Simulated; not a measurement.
Kick test of a cell of CrBW

It was relaxed at this level from a Materials Project cell.

The calculation used DFT PBE, scalar-relativistic, plane waves, PAW. Plane waves to 420 eV, a k mesh through Γ of 10×10×10 on the computed 6-atom cell and Gaussian smearing (0.10 eV); no spin polarisation.

The cell below (6 atoms, space group Fmmm (No. 69)) is relaxed within its symmetry.

```cif
data_structure
_symmetry_space_group_name_H-M 'P 1'
_symmetry_Int_Tables_number 1
_cell_length_a 5.4052
_cell_length_b 4.4749
_cell_length_c 4.4324
_cell_angle_alpha 74.719
_cell_angle_beta 52.998
_cell_angle_gamma 52.283
_cell_volume 66.79
loop_
_atom_site_label
_atom_site_type_symbol
_atom_site_fract_x
_atom_site_fract_y
_atom_site_fract_z
_atom_site_occupancy
Cr1 Cr 0.32554 0.67446 0.32554 1
Cr2 Cr 0.67446 0.32554 0.67446 1
B1 B 0.75000 0.75000 0.75000 1
B2 B 0.25000 0.25000 0.25000 1
W1 W 0.16633 0.16633 0.83367 1
W2 W 0.83367 0.83367 0.16633 1
```

For the test a repeat of it with 12 atoms (edges 4.43, 4.47, 7.08 Å) was strained at random (σ = 1.5 % a component), the atoms were moved at random (σ = 0.15 Å), and all was relaxed again on a coarse 6×6×4 mesh (in the run’s order of axes) with 0.20 eV smearing, with no symmetry imposed.

Spin–orbit coupling, which can matter for W, is left out. Trial moments died out on the coarse mesh, so the last step has no spin; another magnetic start might hold.

Problem. What happens?

Solution. It doesn't return. The energy falls by 10 meV/atom on that mesh, the volume changes by 0.0 %, and the end has space group C2/m (No. 12) at a loose tolerance. Relaxed again on a 10×10×10 mesh with 0.10 eV smearing, the new structure lies 11 meV/atom below the first (mesh in the axes of the run's cell; the cell below is made exact in the group named). Space group C2/m (No. 12), monoclinic, a = 7.568 Å, b = 4.591 Å, c = 5.381 Å, β = 134.4°. Around Cr lie 4 B at 2.26–2.38 Å, 3 Cr at 2.56–2.65 Å and 8 W at 2.68–2.97 Å; B has 1 B at 1.91 Å, 4 Cr at 2.26–2.38 Å and 4 W at 2.29–2.33 Å; W is surrounded by 4 B at 2.29–2.33 Å, 3 W at 2.57–2.63 Å and 8 Cr at 2.68–2.97 Å.

```
Cr B W
1.0
     3.78424   -2.29551    0.00000
     3.78424    2.29551    0.00000
    -3.76357    0.00000    3.84550
Cr B W
2 2 2
Direct
  0.31890 0.31890 0.48770
  0.68110 0.68110 0.51230
  0.29201 0.70799 0.00000
  0.70799 0.29201 0.00000
  0.15531 0.15531 0.83365
  0.84469 0.84469 0.16635
```

Wall-clock times with 6 to 12 atoms in the input, where recorded: PBE single point (2 runs), 29 to 40 s each; PBE cell relaxation (3 runs), 1.9 to 7.6 min each. They ran on one thread of Intel Xeon Platinum 8488C (Sapphire Rapids). Launch command: `dft run input.yaml --threads 1 --pin off --max-ram 2560MiB --backend cpu --events-out ev --progress --plain --runs-dir out`. The times give a sense of scale, and aren't a controlled comparison. The hosts were shared, so the times are rough. The program was a development build.
